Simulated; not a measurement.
CdF₂ (fluorite, Fm-3m) under volume change, PBE (plane waves, PAW), scaled uniformly.

```json
[
 {"V (Å³/atom)": "12.490", "E − E(relaxed) (meV/atom)": "38.8", "P (GPa)": "11.05", "gap on the k-mesh (eV)": "3.29"},
 {"V (Å³/atom)": "12.901", "E − E(relaxed) (meV/atom)": "16.3", "P (GPa)": "6.71", "gap on the k-mesh (eV)": "3.17"},
 {"V (Å³/atom)": "13.313", "E − E(relaxed) (meV/atom)": "3.8", "P (GPa)": "3.06", "gap on the k-mesh (eV)": "3.05"},
 {"V (Å³/atom)": "13.725", "E − E(relaxed) (meV/atom)": "0.0", "P (GPa)": "0.00", "gap on the k-mesh (eV)": "2.94"},
 {"V (Å³/atom)": "14.137", "E − E(relaxed) (meV/atom)": "3.4", "P (GPa)": "-2.57", "gap on the k-mesh (eV)": "2.84"},
 {"V (Å³/atom)": "14.548", "E − E(relaxed) (meV/atom)": "12.9", "P (GPa)": "-4.73", "gap on the k-mesh (eV)": "2.74"},
 {"V (Å³/atom)": "14.960", "E − E(relaxed) (meV/atom)": "27.5", "P (GPa)": "-6.55", "gap on the k-mesh (eV)": "2.64"}
]
```

Question: What does a third-order Birch–Murnaghan fit give for V₀, B₀ and B′?

Answer: V₀ = 13.73 Å³/atom, B₀ = 93.4 GPa, B′ = 4.8.

Question: How does the gap respond to pressure near equilibrium?

Answer: dE_g/d ln V ≈ -3.6 eV, so dE_g/dP = −(dE_g/d ln V)/B₀ ≈ 38 meV/GPa (for the gap sampled on this mesh).

The cell was relaxed with PBE under the symmetry of its start; phonons on a q-mesh show no instability. Scalar-relativistic: spin–orbit coupling is off unless named, which matters more the heavier the elements.

Potentials: the later of the program's two PAW sets.
